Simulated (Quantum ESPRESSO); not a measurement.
```yaml
crystal:
  lattice:
    - [5.45480, 0.00000, 0.00000]
    - [0.00000, 5.45480, 0.00000]
    - [0.00000, 0.00000, 5.45480]
  atoms:
    - { symbol: Mg, position: [0.50000, 0.50000, 0.50000] }
    - { symbol: Zn, position: [0.00000, 0.00000, 0.50000] }
    - { symbol: Zn, position: [0.50000, 0.00000, 0.00000] }
    - { symbol: Zn, position: [0.00000, 0.50000, 0.00000] }
    - { symbol: S, position: [0.75633, 0.75633, 0.24367] }
    - { symbol: S, position: [0.75633, 0.24367, 0.75633] }
    - { symbol: S, position: [0.24367, 0.24367, 0.24367] }
    - { symbol: S, position: [0.24367, 0.75633, 0.75633] }
```
The geometry is a computed Materials Project entry, not a measured one. It is MgZn3S4 in P-43m; whether this form has been observed was not checked. Stability against distortions was not tested.

A lattice sum over point charges, one formal value an element (Mg +2, Zn +2, S -2), with no Sternheimer factor, costs far less than a self-consistent run. Taken along the main axis of each site's self-consistent tensor, it gives:

| site | V along that axis, point charges (a.u.) |
|---|---|
| Zn (atoms 2, 3, 4) | -0.008 |
| S (atoms 5, 6, 7, 8) | -0.007 |

### Question
How do the values of a PBE PAW density (pw.x of a modified build of Quantum ESPRESSO, JTH datasets) with the all-electron reconstruction of Petrilli and co-workers compare?

### Answer
| site | Vzz, PAW (a.u.) | PAW over point charges |
|---|---|---|
| Zn | -0.084 | 11 |
| S | -0.489 | 69 |
  Cores are frozen. Against all-electron runs on small test molecules, this scheme's |Vzz| missed by +4 % on Zn, −3 % on S.
